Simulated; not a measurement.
AlN (rock salt, Fm-3m) at seven volumes, the unnamed program at the PBE level (PAW), scaled uniformly. One row is withheld.

| V (Å³/atom) | P (GPa) | gap on the k-mesh (eV) |
|---|---|---|
| 7.672 | 28.63 | 5.15 |
| 7.925 | 17.62 | 5.04 |
| 8.178 | 8.14 | 4.73 |
| 8.431 | -0.01 | 4.44 |
| 8.684 | -7.02 | 4.16 |
| 8.937 | ? | ? |
| 9.190 | -18.24 | 3.65 |

### Question
Fit the shown pressures and predict the withheld one.

### Answer
P = (3/2)B₀(x^(7/2) − x^(5/2))[1 + (3/4)(B′ − 4)(x − 1)] with x = (V₀/V)^(2/3). Least squares on the six rows gives V₀ = 8.431 Å³/atom, B₀ = 251 GPa, B′ = 4.00. At V = 8.937, x = 0.9619 and P = -13.02 GPa. The run itself gave -13.05 GPa.

### Question
Do the same for the gap.

### Answer
A parabola in y = ln(V/V₀) gives E_g = 4.46 + (-8.8)y + (-10)y² eV; at y = 0.0583 that is 3.92 eV. The run gave 3.90 eV. The parabola smooths over a kink: on compression the gap climbs from 4.73 to 5.04 eV in one step, then only to 5.15 eV in the next, most likely because another band edge takes over. Its negative curvature comes largely from that last point and shouldn't be read as the curvature of a single gap, nor used to extrapolate.

This is a known high-pressure phase of the composition, computed here without thermal or zero-point motion. The cell at 8.431 Å³/atom was relaxed with PBE under the symmetry of its start; phonons on a q-mesh at that volume show no instability.

Potentials: the later of the program's two PAW sets.
